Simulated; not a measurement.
A run. Input:

Input:
```yaml
crystal:
  lattice:
    - [4.1497704209, 0.0, 0.0]
    - [-2.0748852104, 3.5938066043, 0.0]
    - [0.0, 0.0, 4.364034661]
  atoms:
    - { symbol: Ca, position: [0.6666666667, 0.3333333333, 0.0] }
    - { symbol: Ga, position: [0.0, 0.0, 0.5] }
    - { symbol: Si, position: [0.3333333333, 0.6666666667, 0.5] }
kpoints:
  mp_grid: { grid: [11, 11, 9] }
basis: { xc_grid: 2 }
hamiltonian:
  xc: pbe
  pseudopotentials: { kind: paw }
scf:
  occupations: { method: gaussian, width: 0.05 }
checkpoint: { read: metal.run }
output: { bader: true, populations: true }
```

Output (shortened):

```
Pseudopotentials: kind: paw
Pseudopotential: Ca, paw, valence charge 10
Pseudopotential: Ga, paw, valence charge 13
Pseudopotential: Si, paw, valence charge 4
Functional definition: PBE
Crystal: 3 atoms, lattice volume = 65.083 Å³
Basis set: ecut = 420 eV, 1245 PW (Γ), exchange–correlation on 60×60×60 points (8 copies of the dense FFT grid, shifted against one another)
Bands: 22, of which v1, the nominal top of the filled ones, is band 14 counted from 1 (13 counted from 0)
Symmetry: 12 space group operations
Space group: P-6m2 (ITA 187), of the structure as read, at distance tolerance 4.0e-5 Å
k-points: 80 of 1089 (time reversal used)
Initial density: read from a saved state, or passed on in memory by an earlier SCF of this step, an earlier step, the calling program or the single point that …
Stability of the state it starts from, as read at its close in the unpolarized treatment …
Initial wavefunctions: pseudopotential atomic-orbital guess
Eigensolver: davidson
Functional: x = pbe(κ = 0.804, μ = 0.2195149727645171), c = pbe(β = 0.06672455060314922)
iter 1 solved again at ethr=9.00e-7 eV; its pass at ethr=3.10e-3 eV (dr2=2.43e-4 eV) is discarded
SCF iter   1: F=—  HF=-6237.024322 eV  |F-HF|=—  |Δ(HF+E_count)|=         —  Δρ=6.21e-7  dr2=2.58e-10  ethr=9.00e-7  ⟨swp⟩=2.5  Hψ=14188  notcnv=0
all-band conjugate gradients solve this SCF's bands
preconditioner: auto → Kerker (q_TF=auto, 2.356 Å⁻¹)
SCF iter   2: F=—  HF=-6237.024322 eV  |F-HF|=—  |Δ(HF+E_count)|=   6.11e-7  Δρ=3.64e-7  dr2=1.02e-10  ethr=1.00e-12  ⟨swp⟩=6.7  Hψ=7887  notcnv=0
SCF iter   3: F=-6237.024322 eV  HF=-6237.024322 eV  |F-HF|=1.73e-11  |Δ(HF+E_count)|=  1.91e-11  Δρ=2.38e-7  dr2=4.35e-11  ethr=1.00e-12  ⟨swp⟩=1.0  Hψ=3850  notcnv=0
SCF 1 converged in 3 iterations: F = -6237.024322 eV  dr2 = 4.35e-11
SCF converged after 3 iterations
Free energy (F): -6237.024322 eV
Harris-Foulkes:  -6237.024322 eV  (|F-HF|=1.73e-11)
Internal energy: -6237.022983 eV  (E = F + TS)
E sigma→0 (E₀):  -6237.023652 eV
Entropy (-TS):   -0.001339 eV (-0.446 meV/atom)
Fermi energy:    8.508465 eV
--- Per-component energies (eV) ---
  E_band       = -178.019556
  E_kinetic    = 434.736353
  E_local      = -2854.669415  (includes V_loc(G=0)·N_el)
  E_nonlocal   = 511.792289
  E_hartree    = 1240.854859
  E_xc         = -262.438977
  E_vxc        = -277.205493  (∫ρ·V_xc dr)
  E_paw        = -3357.666749  (= ΣΔE_a)
  E_vpaw       = -474.382699  (= ΣTr[D̂ρ^β])
  E_aug_tail   = -0.000125  (compensation charges beyond the density's cutoff)
  E_ewald      = -1949.631218
  E_smearing   = -0.001339  (= −TS)
  E_closure    = 0.000000  (closes the sum)
  Σ components = -6237.024322   (vs F -6237.024322, Δ=0.00e0)
  [band-id]    e_kinetic+e_local+e_nonlocal+2·e_hartree+e_vxc+e_vpaw+e_augmentation_tail = -178.019373   (vs E_band -178.019556, Δ=1.83e-4)
--- Band table (eV; the first three rows and the last of 80) ---
  k-point 0: bands = ["-32.6545", "-13.7384", "-13.6355", "-13.6355", "-6.6846", "-6.6846", "-6.6586", "-6.5894", "-6.5894", "-2.2500", "6.6065", "7.0362", "7.0362", "8.5983", "8.6569", "10.9616", "10.9616", "12.0214", "12.0214", "12.5248", "12.6778", "12.6778"]
  k-point 1: bands = ["-32.6543", "-13.7435", "-13.6351", "-13.6351", "-6.6848", "-6.6848", "-6.6576", "-6.5895", "-6.5895", "-2.1925", "6.0049", "7.0888", "7.0888", "8.7104", "9.2264", "10.6009", "10.6009", "12.4408", "12.4408", "12.5296", "12.5296", "12.8141"]
  k-point 2: bands = ["-32.6539", "-13.7564", "-13.6342", "-13.6342", "-6.6854", "-6.6854", "-6.6551", "-6.5899", "-6.5899", "-2.0381", "5.0472", "7.2331", "7.2331", "8.8743", "10.1097", "10.1097", "10.2313", "11.8978", "11.8978", "13.4544", "13.4544", "13.5259"]
  k-point 79: bands = ["-32.6483", "-13.7585", "-13.6859", "-13.6727", "-6.6946", "-6.6583", "-6.6073", "-6.5998", "-6.5965", "0.5028", "1.4450", "4.4127", "6.3993", "7.1239", "10.9012", "11.7961", "12.5955", "12.6539", "13.0419", "13.2806", "13.9284", "14.7315"]
  band table: 22 of 22 bands, residual norms ≤ 1.0e-3 eV
--- Löwdin populations: 3 sites ---
  site symbol       q [e]
     0     Ca      8.2545
     1     Ga     13.8691
     2     Si      4.5229
  spilling = 0.013093 (of n_electrons = 27.000000)
--- Bader charges: 3 sites ---
  site symbol  charge [e]  shift [e]
     0     Ca      1.3118     0.0000
     1     Ga     -0.4675     0.0034
     2     Si     -0.8443     0.0034
  shift: an alarm, by how much a part of what the PAW files miss would move the charge. Where it is large, compare
  with a run on PAW files of another source; a small one proves nothing
  estimated error of the sums over rays = 5.3e-4 e
```

Cost: about 50 core-seconds (a rough figure) on shared cores.

The first step of the workflow began from a Materials Project structure, measured or hypothetical; the Crystallography Open Database copy checked does not list it. With Ga and Si taken as one species the cell has the higher symmetry P6/mmm, so it may be an ordered model of a mixed-site phase. Its standing as an ambient phase is unchecked. The cell was relaxed with PBE under the symmetry of its start; of distortions, only those at the zone centre were tested, and some modes there are weakly imaginary. Scalar-relativistic: spin–orbit coupling is off unless named, which matters more the heavier the elements.

Potentials: the later of the program's two PAW sets.

The program is a plane-wave DFT code.
